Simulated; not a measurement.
MgSe:
```cif
data_MgSe
_chemical_formula_sum 'Se1 Mg1'
_space_group_name_H-M_alt 'P 1'
_space_group_IT_number 1
_cell_length_a 3.81245
_cell_length_b 3.81245
_cell_length_c 3.81245
_cell_angle_alpha 60.000
_cell_angle_beta 60.000
_cell_angle_gamma 60.000
loop_
_space_group_symop_operation_xyz
  'x, y, z'
loop_
_atom_site_label
_atom_site_type_symbol
_atom_site_fract_x
_atom_site_fract_y
_atom_site_fract_z
_atom_site_occupancy
Se1 Se 0.00000 0.00000 0.00000 1
Mg1 Mg 0.50000 0.50000 0.50000 1
```

Relaxed with LDA.

Problem. Give the optical modes at the zone centre with their infrared and Raman activity from DFPT, the unnamed program at the LDA level (PAW).

Solution. Transverse frequencies, without the LO–TO term; a row sums one degenerate level.

```
ω (cm⁻¹)  degeneracy  IR ((D/Å)²/amu)  Raman (Å⁴/amu)  activity  symmetry
--------  ----------  ---------------  --------------  --------  --------
196                3            21.71               0        IR       T1u
```

Problem. How high does the top mode go among those that the LO–TO term moves?

Solution. 312 cm⁻¹ for q along x.

Space group Fm-3m (rock salt). Symmetry was held in the LDA relaxation; phonons on a q-mesh show no instability.

Potentials: the later of the program's two PAW sets.
